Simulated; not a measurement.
The cell whose phonons are given is a generated cell of Ru: the first start was made by placing the elements on the sites of a structure type, and the end was not matched to a known phase here, so it may be hypothetical. Known forms of Ru include space group No. 194.

Phonons of a relaxed structure of Ru by density-functional perturbation theory (low response-accuracy setting, no LO–TO term) at Γ and zone-boundary points with q components 0 or ½ of the primitive reciprocal vectors. Calculation: PBE (plane waves to 420 eV, PAW, scalar-relativistic). Γ-centred k-mesh 20×20×20, Fermi–Dirac smearing 0.05 eV. The values are rounded to 5 cm⁻¹; in metals and narrow-gap cells they move by 10 % and more with mesh and smearing.

```
CELL_PARAMETERS angstrom
     -2.36051     2.36051     1.39121
      2.36051    -2.36051     1.39121
      2.36051     2.36051    -1.39121
ATOMIC_POSITIONS crystal
  Ru 0.75000 0.25000 0.50000
  Ru 0.00000 0.00000 0.00000
```

Space group I4₁/amd (No. 141), AFLOW prototype A_tI4_141_a (A5, as in Sn).

Problem. Is this structure dynamically stable at those wavevectors?

Solution. It is dynamically unstable: imaginary modes at N (½, 0, 0) (135i cm⁻¹), X (½, ½, 0) (130i cm⁻¹), M (½, ½, ½) (120i cm⁻¹).

Problem. Give the phonon wavenumbers.

Solution. 
```csv
q,wavenumbers (cm⁻¹; i marks imaginary)
Γ,"0 (×3), 135 (×2), 155"
"N (½, 0, 0)","135i, 115i, 80i, 85, 160, 195"
"X (½, ½, 0)","130i (×2), 125 (×2), 185 (×2)"
"M (½, ½, ½)","120i (×2), 110 (×2), 220 (×2)"
```

No spin polarisation in the result.
